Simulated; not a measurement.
AlN (NiAs type, space group No. 194) at seven volumes, HSE06 in a plane-wave PAW code, shape and atoms relaxed at each. One row is withheld.

| V (Å³/atom) | P (GPa) |
|---|---|
| 7.606 | ? |
| 7.856 | 18.70 |
| 8.107 | 8.63 |
| 8.358 | -0.05 |
| 8.609 | -7.55 |
| 8.859 | -14.01 |
| 9.110 | -19.59 |

Q: Fit the shown pressures and predict the withheld one.

A: P = (3/2)B₀(x^(7/2) − x^(5/2))[1 + (3/4)(B′ − 4)(x − 1)] with x = (V₀/V)^(2/3). Least squares on the six rows gives V₀ = 8.356 Å³/atom, B₀ = 269 GPa, B′ = 3.90. At V = 7.606, x = 1.0647 and P = 30.39 GPa. The run itself gave 30.38 GPa.

Space group P6_3/mmc (NiAs type). A made-up cell: these elements were put on the sites of a structure type; the Crystallography Open Database copy checked does not list it. It is not the phase usual at ambient conditions (wurtzite, space group No. 186). The HSE06 relaxation kept the symmetry of its start; whether a distortion lowers the energy is not shown.

Potentials: the later of the program's two PAW sets.
